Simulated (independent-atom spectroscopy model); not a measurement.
**Ion backscattering of SrCaMn₂O₆**

Material: SrCaMn₂O₆, density 4.929 g/cm³ (from a DFT-relaxed cell). Simulated ion backscattering from a thin film (Rutherford cross sections with L'Ecuyer screening, mean atomic weights, no energy loss or resonances); ideal resolution, and atoms about as light as the ion give no peak.

Input settings:

```yaml
task: "rbs"
elements: ["Sr", "Ca", "Mn", "O"]
counts: [1, 1, 2, 6]
density: 4.929   # g/cm^3
ion: "H"
ion_energy: 0.2   # MeV
scattering_angle: 170   # deg
```

Conditions: 0.2 MeV ¹H ions, scattering angle 170°.

| energy (keV) | assignment | relative intensity | kinematic factor | cross section (b/sr) |
| --- | --- | --- | --- | --- |
| 155.7 | O | 27.1 | 0.7786 | 2.08 |
| 181.0 | Ca | 28.2 | 0.9050 | 13.0 |
| 186.0 | Mn | 87.7 | 0.9298 | 20.2 |
| 191.1 | Sr | 100.0 | 0.9554 | 46.0 |
